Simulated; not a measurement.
Energy ranking of BaNa4O3 structures

Method: DFT PBE, scalar-relativistic, plane waves, PAW. All cells share a 420 eV cutoff and Γ-centred k meshes spaced at most about 0.3 Å⁻¹ (2π included). No spin polarisation.

Formation energies are uncorrected and refer to the elements' standard structures at the same level (O₂ as a molecule).

These are static total energies at zero pressure. Only the structures computed here compete, so a lower one can exist. Kohn–Sham gaps at this level usually fall short of measured ones.

Invented guesses were relaxed alike, and ends that match in structure were merged. ΔE counts from the first row. Coordination counts O atoms around Ba and Na (those within 1.25 times the shortest such distance or 1.15 times the sum of covalent radii; a slash parts the counts of unlike sites).

| # | reached from | type and space group | atoms | Å³/atom | coordination | ΔE (meV/atom) | gap on mesh (eV) |
| --- | --- | --- | --- | --- | --- | --- | --- |
| 1 | NaZn4As3 type (R-3m) | R-3m (No. 166) | 8 | 16.3 | Ba 6, Na 4 | 0 | 2.32 |
| 2 | Mg3InAg4 type (R-3m) | R-3m (No. 166) | 8 | 16.3 | Ba 6, Na 3/4 | 66 | 2.06 |
| 3 | BaMg4Ge3 type (P4/mmm) | P4/mmm (No. 123) | 8 | 15.5 | Ba 8, Na 4 | 134 | 2.18 |

The lowest: Space group R-3m (No. 166), trigonal, a = 3.951 Å, c = 28.945 Å. Around Na on its first site lie 4 O at 2.41–2.43 Å, 3 Na at 2.78 Å and 3 Ba at 3.32 Å; around Na on its second site lie 4 O at 2.42–2.44 Å and 6 Na at 2.78–2.80 Å; around Ba lie 6 O at 2.77 Å and 6 Na at 3.32 Å; O on a site of symmetry 3m has 4 Na at 2.43–2.44 Å and 3 Ba at 2.77 Å; O on a site of symmetry -3m has 8 Na at 2.41–2.42 Å. Its energy over the elements is −1.528 eV/atom. It lies below the elements, which doesn't yet make it stable against other compounds or structures. An observed structure of this formula, if there is one, may be missing.

```cif
data_structure
_symmetry_space_group_name_H-M 'R-3m:H'
_symmetry_Int_Tables_number 166
_cell_length_a 3.9510
_cell_length_b 3.9510
_cell_length_c 28.9452
_cell_angle_alpha 90.000
_cell_angle_beta 90.000
_cell_angle_gamma 120.000
_cell_volume 391.32
loop_
_atom_site_label
_atom_site_type_symbol
_atom_site_symmetry_multiplicity
_atom_site_Wyckoff_symbol
_atom_site_fract_x
_atom_site_fract_y
_atom_site_fract_z
_atom_site_occupancy
Na1 Na 6 c 0.33333 0.66667 0.74982 1
Na2 Na 6 c 0.33333 0.66667 0.97189 1
Ba1 Ba 3 b 0.66667 0.33333 0.83333 1
O1 O 6 c 0.33333 0.66667 0.88762 1
O2 O 3 a 0.00000 0.00000 0.00000 1
```

The second: Space group R-3m (No. 166), trigonal, a = 3.877 Å, c = 30.113 Å. Na on its first site has 3 O at 2.37 Å and 6 Na at 2.74–2.84 Å; Na on its second site has 4 O at 2.41–2.53 Å, 3 Na at 2.84 Å and 3 Ba at 3.35 Å; around Ba lie 6 O at 2.76 Å and 6 Na at 3.35 Å; around O on a site of symmetry 3m lie 3 Na at 2.41 Å and 3 Ba at 2.76 Å; 1 more site not described. Counting O atoms around Ba and Na, the first has Ba 6, Na 4 and the second has Ba 6, Na 3/4. Cells relaxed within their symmetry can be saddle points.

```
CELL_PARAMETERS angstrom
1.93839 1.11913 10.03779
-1.93839 1.11913 10.03779
0.00000 -2.23826 10.03779
ATOMIC_POSITIONS crystal
Na 0.85951 0.85951 0.85951
Na 0.41598 0.41598 0.41598
Na 0.14049 0.14049 0.14049
Na 0.58402 0.58402 0.58402
Ba 0.00000 0.00000 0.00000
O 0.27993 0.27993 0.27993
O 0.72007 0.72007 0.72007
O 0.50000 0.50000 0.50000
```

Some candidate types were left out of the draw beforehand, so a known form may be missing.
